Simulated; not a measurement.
Problem. Each is relaxed and computed with PBE in a plane-wave PAW code. Which is the only one with a gap?
A) SiC, rock salt
B) Si3N4, P6_3/m (Si on 6h, N on 2d, N on 6h)
C) HfSi2, P6/mmm (Hf on 1a, Si on 2d)
D) Si2W, MoSi2 or CaC2 type

Solution. B, Si3N4, P6_3/m (Si on 6h, N on 2d, N on 6h). Si3N4: gap 4.25 eV (indirect); SiC: metal; Si2W: metal; HfSi2: metal. Constructed cells (a structure type filled with these elements, in neither database checked): HfSi2, P6/mmm (Hf on 1a, Si on 2d). Not the usual ambient phase: SiC, rock salt. All cells were relaxed under the symmetry of their starts (and spin orders); stability against distortions was not tested throughout. Rows with no word on spin ran without spin polarisation. Scalar-relativistic: spin–orbit coupling is off unless named, which matters more the heavier the elements.

Potentials: the earlier of the program's two PAW sets.
